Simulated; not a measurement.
SrTiO₃:
```
SrTiO3
1.0
   -2.74391     2.74391     3.90462
    2.74391    -2.74391     3.90462
    2.74391     2.74391    -3.90462
Sr Ti O
2 2 6
Direct
  0.75000   0.25000   0.50000
  0.25000   0.75000   0.50000
  0.00000   0.00000   0.00000
  0.50000   0.50000   0.00000
  0.77464   0.27464   0.04929
  0.22536   0.72536   0.95071
  0.27464   0.22536   0.50000
  0.72536   0.77464   0.50000
  0.75000   0.75000   0.00000
  0.25000   0.25000   0.00000
```

Relaxed with PBEsol. Independent-particle spectrum: no excitons, no local fields, no scissors shift; 0.1 eV broadening; ε₁ of the summed bands alone.

### Question
Tabulate the dielectric function from PBEsol in a plane-wave PAW code.

### Answer


```
E (eV)  ε₁ xx  ε₂ xx  ε₁ zz  ε₂ zz
------  -----  -----  -----  -----
0.0      6.26   0.00   6.29   0.00
0.4      6.30   0.00   6.32   0.00
0.8      6.42   0.00   6.44   0.00
1.2      6.64   0.00   6.66   0.00
1.6      7.01   0.00   7.05   0.00
2.0      7.74   0.01   7.82   0.02
2.4      9.27   1.02   9.18   1.11
2.8      9.04   3.60   9.05   3.52
3.2      8.68   4.08   8.70   4.22
3.6      8.03   5.32   7.92   5.39
4.0      7.42   6.58   7.28   6.52
4.4      4.98   9.59   5.46   9.45
4.8      1.08   6.84   1.04   5.70
5.2      1.69   4.44   2.28   5.01
5.6      1.24   3.98   1.45   3.96
6.0      2.01   2.87   2.08   3.10
6.4      2.78   2.87   2.78   2.97
6.8      3.40   3.16   3.27   3.45
7.2      3.21   3.63   3.56   3.63
7.6      3.45   5.11   2.79   5.61
8.0      2.07   4.77   1.90   4.93
8.4      1.60   5.23   1.39   5.06
8.8      0.36   4.71   0.25   4.39
9.2      0.33   3.75   0.51   3.70
9.6      0.53   4.00   0.65   3.91
10.0    -0.42   3.80  -0.51   3.79
10.4    -0.39   2.68  -0.33   2.56
10.8     0.37   2.50   0.38   2.42
11.2     0.45   3.32   0.60   3.07
11.6    -0.90   2.75  -0.69   3.11
12.0    -0.70   2.16  -0.68   2.33
```

### Question
From ε at 2.2 eV (xx: 8.51 + 0.14i), find n, k, the normal reflectivity and the absorption coefficient.

### Answer
n = 2.92, k = 0.024, R = 24 %, α = 2kE/ħc = 5400 cm⁻¹.

With all bands, ε∞ without local fields is 6.47 (xx = yy), 6.49 (zz). DFPT, with local fields, gives 6.32 (xx = yy), 6.35 (zz).

Space group I4/mcm. The first step of the workflow began from a Materials Project structure, measured or hypothetical; the Crystallography Open Database files this formula in space group No. 140, but the cells were not matched. It is not the phase usual at ambient conditions (space group No. 221). The PBEsol relaxation kept the symmetry of its start. At this level the phase is dynamically unstable (imaginary phonons). The run is not spin-polarised. Scalar-relativistic: spin–orbit coupling is off unless named, which matters more the heavier the elements.

Potentials: the earlier of the program's two PAW sets. The files were generated under PBE; for other functionals the program regenerates the frozen cores, and for LDA and PBEsol the local potential too.
